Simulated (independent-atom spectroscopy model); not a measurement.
## Electron backscattering and penetration of Ti₃V₂Si₃

Material: Ti₃V₂Si₃, density 4.805 g/cm³ (from a DFT-relaxed cell). Monte Carlo simulation with 6000 electron tracks, free-atom Dirac elastic cross sections and the Joy-Luo stopping power; no straggling, secondaries or channelling.

Beam tilt 30° from the normal.

```csv
beam (keV),backscatter coefficient,mean exit energy / beam energy,depth holding 99 % of tracks (nm),median deposition depth (nm),radius holding 90 % of exits (nm)
3,0.29,0.67,82,25,47
7,0.29,0.67,310,98,190
25,0.28,0.67,2700,870,1700
```

Run: 0.99 s of CPU time on 1 thread of Intel(R) Xeon(R) Processor @ 2.60GHz (shared host), peak memory 0.87 GiB.
